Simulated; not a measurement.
Question: AlN (rock salt, space group No. 225) is relaxed with the unnamed program at the PBE level (PAW). What lattice parameters of the conventional cell result?

Answer: a = 4.071 Å.

Question: Is it a metal or does it have a gap at this level?

Answer: A gap of 4.44 eV, indirect.

Space group Fm-3m (rock salt). This is a known high-pressure phase of the composition, computed here at zero pressure and temperature. Symmetry was held in the PBE relaxation; whether a distortion lowers the energy is not shown.

Potentials: the later of the program's two PAW sets.
